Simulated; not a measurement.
LiCl (zinc blende, F-43m) at seven volumes, r²SCAN (plane waves, PAW), scaled uniformly. One row is withheld.

```
V (Å³/atom)  P (GPa)  gap on the k-mesh (eV)
-----------  -------  ----------------------
18.588          3.03                    7.08
19.201          1.86                    6.95
19.814          0.85                    6.83
20.426          0.00                    6.71
21.039         -0.73                    6.60
21.652             ?                       ?
22.265         -1.88                    6.40
```

Question: Fit the shown pressures and predict the withheld one.

Answer: P = (3/2)B₀(x^(7/2) − x^(5/2))[1 + (3/4)(B′ − 4)(x − 1)] with x = (V₀/V)^(2/3). Least squares on the six rows gives V₀ = 20.426 Å³/atom, B₀ = 26.2 GPa, B′ = 4.30. At V = 21.652, x = 0.9619 and P = -1.35 GPa. The run itself gave -1.35 GPa.

Question: Do the same for the gap.

Answer: A parabola in y = ln(V/V₀) gives E_g = 6.71 + (-3.8)y + (2)y² eV; at y = 0.0583 that is 6.50 eV. The run gave 6.50 eV.

The start of the workflow was typed in or built on a structure type; neither database checked (COD, Materials Project) lists it. It is not the phase usual at ambient conditions (space group No. 225). Symmetry was held in the r²SCAN relaxation; whether a distortion lowers the energy is not shown.

Potentials: the later of the program's two PAW sets.
